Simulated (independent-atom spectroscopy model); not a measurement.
Calculated: refractive index n = 1 − δ + i β from Henke atomic scattering factors, independent atoms; the tables cover 30 eV to 30 keV.

The intended calculation: K₃CuPCO₇, density 2.903 g/cm³, photon energy 1486.7 eV.

Task: This was typed. What does the program do?

```yaml
formula: K7CuPCO3
density: 2.903   # g/cm3
photon_energy: 1486.7   # eV
```

Result: It runs and returns δ = 2.560e-04, β = 3.635e-05. The atom counts were typed in reverse order, K₇CuPCO₃ for K₃CuPCO₇. The sound input gives δ = 2.612e-04 and β = 3.869e-05.
